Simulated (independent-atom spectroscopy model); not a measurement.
**Electron backscattering and penetration of Sm₆GaCo₂**

Material: Sm₆GaCo₂, density 7.823 g/cm³ (from a DFT-relaxed cell). Monte Carlo simulation with 6000 electron tracks, free-atom Dirac elastic cross sections and the Joy-Luo stopping power; no straggling, secondaries or channelling.

Beam tilt 30° from the normal.

| beam (keV) | backscatter coefficient | mean exit energy / beam energy | depth holding 99 % of tracks (nm) | median deposition depth (nm) | radius holding 90 % of exits (nm) |
| --- | --- | --- | --- | --- | --- |
| 2 | 0.44 | 0.73 | 42 | 11 | 20 |
| 15 | 0.46 | 0.76 | 760 | 210 | 420 |
| 20 | 0.47 | 0.77 | 1200 | 340 | 650 |

Run: 1.4 s of CPU time on 1 thread of Intel(R) Xeon(R) Processor @ 2.60GHz (shared host), peak memory 0.87 GiB.
